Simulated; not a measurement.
Is this NaBeH₃ structure a true minimum?

These are results of DFT PBE, scalar-relativistic, plane waves, PAW, not measurements. Settings: cutoff 420 eV, Γ-centred mesh 12×12×10 on the computed 5-atom cell, Gaussian smearing of 0.02 eV; no spin polarisation.

The cell below (5 atoms, P4mm (No. 99)) is relaxed within its symmetry. It is a trial structure, and others of NaBeH₃ can lie lower.

```
Na Be H
1.0
     3.18658    0.00000    0.00000
     0.00000    3.18658    0.00000
     0.00000    0.00000    4.07380
Na Be H
1 1 3
Direct
  0.00000 0.00000 0.03770
  0.50000 0.50000 0.55817
  0.50000 0.50000 0.91100
  0.00000 0.50000 0.47656
  0.50000 0.00000 0.47656
```

For the test it was strained at random by about 1.5 %, the atoms were moved at random (σ = 0.05 Å), and all was relaxed without symmetry on a coarse k mesh with 0.1 eV smearing.

Question: What happens?

Answer: It returns to P4mm (No. 99), within 1 meV/atom of the start's energy. So it is a local minimum, stable against the distortions that fit this cell and this draw; softer or longer ones aren't excluded.

Cost: 3 runs of about 0.94 core-minutes in all, on Arm Neoverse V1 (shared hosts).